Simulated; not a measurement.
A starting guess for MoPt:

```
CELL_PARAMETERS angstrom
      2.76023     0.00000     0.00000
      0.00000     2.76023     0.00000
      0.00000     0.00000     3.82549
ATOMIC_POSITIONS crystal
  Pt 0.00000 0.00000 0.00000
  Mo 0.50000 0.50000 0.50000
```

Problem. What pressure does DFT-PBEsol with PAW potentials find here?

Solution. 8.7 GPa.

Problem. Cell and atoms are relaxed under the start's symmetry. What changes?

Solution. The volume grows by 2.3 % and the energy changes by -68 meV/atom; space group P4/mmm. Structure at the end of this first relaxation, on a coarse k-mesh:
```
CELL_PARAMETERS angstrom
      2.70153     0.00000     0.00000
      0.00000     2.70153     0.00000
      0.00000     0.00000     4.08565
ATOMIC_POSITIONS crystal
  Pt 0.00000 0.00000 0.00000
  Mo 0.50000 0.50000 0.50000
```

The start of the workflow was typed in or built on a structure type; neither database checked (COD, Materials Project) lists it. Whether it is the stable phase at ambient conditions was not checked. Symmetry was held in the PBEsol relaxation; whether a distortion lowers the energy is not shown. The run is not spin-polarised. Spin–orbit coupling is left out wherever it is not named.

Potentials: the earlier of the program's two PAW sets. The files were generated under PBE; for other functionals the program regenerates the frozen cores, and for LDA and PBEsol the local potential too.
